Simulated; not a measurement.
In DFT-PBE with PAW potentials, Tc in the dhcp (α-La type) structure (P6_3/mmc) relaxes to a = 2.751 Å, c = 8.814 Å. Tc on 2a has 12 nearest neighbours from 2.72 Å (cuboctahedral); Tc on 2c has 12 nearest neighbours from 2.72 Å (anticuboctahedral).

Electronic character: metallic (no gap).

The workflow started from a Materials Project entry (that database holds measured and hypothetical structures alike). Its sites differ from those of the usual phase in this space group: another stacking or structure type. The PBE relaxation kept the symmetry of its start; its stability against distortions is not shown here. The run is not spin-polarised. Axis ratios of metals converge slowly with the k-mesh, so a and c are less sure than the volume. Scalar-relativistic: spin–orbit coupling is off unless named, which matters more the heavier the elements.

Potentials: the later of the program's two PAW sets.
